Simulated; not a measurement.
Mg:
```cif
data_Mg24
_chemical_formula_sum 'Mg24'
_space_group_name_H-M_alt 'Fd-3m :1'
_space_group_IT_number 227
_space_group_name_Hall 'F 4d 2 3 -1d'
_cell_length_a 8.25378
_cell_length_b 8.25378
_cell_length_c 8.25378
_cell_angle_alpha 90.000
_cell_angle_beta 90.000
_cell_angle_gamma 90.000
loop_
_atom_site_label
_atom_site_type_symbol
_atom_site_symmetry_multiplicity
_atom_site_Wyckoff_symbol
_atom_site_fract_x
_atom_site_fract_y
_atom_site_fract_z
_atom_site_occupancy
Mg1 Mg 8 a 0.00000 0.00000 0.00000 1
Mg2 Mg 16 d 0.62500 0.62500 0.62500 1
```
(The calculation used a cell of 6 atoms; values per cell refer to that cell.)

Relaxed with r²SCAN.

Question: Tabulate the valence density and the electron localisation function along the shortest Mg–Mg contact (2.92 Å), r²SCAN in a plane-wave PAW code.

Answer: 

```csv
distance from Mg (Å),density (e/Å³),ELF
0.29,16.92,0.22
0.44,7.49,0.35
0.58,2.02,0.32
0.73,0.36,0.14
0.88,0.17,0.05
1.02,0.13,0.10
1.17,0.13,0.34
1.31,0.13,0.56
1.46,0.13,0.62
1.61,0.13,0.56
1.75,0.13,0.33
1.90,0.13,0.10
2.04,0.17,0.05
2.19,0.37,0.14
2.33,2.01,0.33
2.48,7.48,0.34
2.63,16.91,0.22
```

The density is the valence pseudo-density with augmentation charge, so density and ELF within about 1 Å of a nucleus are not all-electron values.

The start of the workflow was typed in or built on a structure type; neither database checked (COD, Materials Project) lists it. It is not the phase usual at ambient conditions (space group No. 194). The r²SCAN relaxation kept the symmetry of its start; whether a distortion lowers the energy is not shown.

Potentials: the earlier of the program's two PAW sets. The files were generated under PBE; for other functionals the program regenerates the frozen cores, and for LDA and PBEsol the local potential too.
